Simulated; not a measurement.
Yb:
```xyz
2
Lattice="6.7362 0.0000 0.0000 -3.3681 5.8337 0.0000 0.0000 0.0000 26.0000" Properties=species:S:1:pos:R:3 pbc="T T F"
Yb     0.0000     3.8891    13.0000
Yb     3.3681     1.9446    13.0000
```
The layer is periodic in x and y and isolated along z.

Relaxed with r²SCAN+D4.

Q: All from r²SCAN+D4 in a plane-wave PAW code, unless another level is named. Give the electronic character.

A: metallic.

Q: Next, the work function?

A: 2.36 eV.

Space group P6/mmm (flat honeycomb). The layer was typed in or built on a layer type; whether it exists free-standing was not checked. It is flat by the symmetry kept. The cell was relaxed with r²SCAN+D4 under the symmetry of its start; its stability against distortions is not shown here. The workflow began spin-polarised and lost its moments. The 4f shell is in the valence. No Hubbard U is applied. The pairwise dispersion correction was not fitted to metals. Spin–orbit coupling is left out wherever it is not named.

Potentials: the later of the program's two PAW sets.
